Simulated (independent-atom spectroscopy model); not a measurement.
Simulated: specular X-ray reflectivity by Parratt recursion with Névot-Croce roughness and Henke factors; no beam divergence or background; θ is the grazing angle of incidence, not 2θ. Photon energy 8047.8 eV (λ = 1.5406 Å).

Q: A film of Ta lies on SiO₂ (density 2.2 g/cm³, roughness 0.68 nm). What thickness, density and surface roughness give this curve?

(θ (°), log₁₀ R): (0.100, -0.02), (0.150, -0.02), (0.200, -0.03), (0.250, -0.04), (0.300, -0.06), (0.350, -0.08), (0.400, -0.12), (0.450, -0.20), (0.500, -0.42), (0.550, -1.13), (0.600, -1.58), (0.650, -1.23), (0.700, -1.34), (0.750, -1.77), (0.800, -2.63), (0.850, -2.41), (0.900, -2.06), (0.950, -2.06), (1.000, -2.29), (1.050, -2.81), (1.100, -3.43), (1.150, -2.99), (1.200, -2.74), (1.250, -2.75), (1.300, -2.96), (1.350, -3.41), (1.400, -3.91), (1.450, -3.63), (1.500, -3.38), (1.550, -3.36), (1.600, -3.52), (1.650, -3.86), (1.700, -4.28), (1.750, -4.24), (1.800, -4.01), (1.850, -3.95), (1.900, -4.04), (1.950, -4.29), (2.000, -4.62), (2.050, -4.76)

A: The curve was made with thickness 13.4 nm, density 14.4 g/cm³ and roughness 0.47 nm. In a fit the fringe spacing fixes the thickness, the fringe contrast, and the critical angle where the film's is the higher one, the density, and the decay at high angle the roughness. Three successive clear minima on this grid, from 1.1° to 1.7°, give λ/(2Δsin θ) ≈ 15 nm without a refraction correction.
